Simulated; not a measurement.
The cell below belongs to a search over invented structures; it isn't taken from experiment.

Input and command of a plane-wave DFT calculation:

```yaml
crystal:
  lattice:
    - [3.19223728, -3.14588117, 0.0]
    - [3.19223728, 3.14588117, 0.0]
    - [-0.0848792, 0.0, 4.47584824]
  atoms:
    - { symbol: "Y", position: [0.98908901, 0.98908901, 0.99098301] }
    - { symbol: Bi, position: [0.480501, 0.480501, 0.53254098] }
    - { symbol: O, position: [0.020019, 0.496952, 0.52310997] }
    - { symbol: O, position: [0.50313401, 0.50313401, 0.99438697] }
    - { symbol: O, position: [0.496952, 0.020019, 0.52310997] }
basis:
  ecutwfc: 420
kpoints:
  mp_grid: { grid: [4, 4, 4] }
hamiltonian:
  xc: pbe
scf:
  occupations: { method: gaussian, width: 0.1 }
  lower_state_search: "off"
output:
  forces: true
  stress: true
  eigenvalues: true
relax:
  adjacent_minimum: "off"
  f_tol: 0.04
  max_steps: 70
  cell: { stress_tol: 0.4 }
```

```bash
dft run input.yaml --threads 1 --pin off --max-ram 2560MiB --backend cpu --events-out ev --progress --plain --runs-dir out
```

Processor: Arm Neoverse V2, 1 thread, on a host shared with other jobs.

Task: How long does it run, and how much memory does it take?

Result: About 2.3 min, peak memory 0.35 GiB. It solves 27 bands at 24 k points (after reduction by symmetry) with about 1785 plane waves (on the last cell), in 193 SCF iterations over 25 ionic steps.
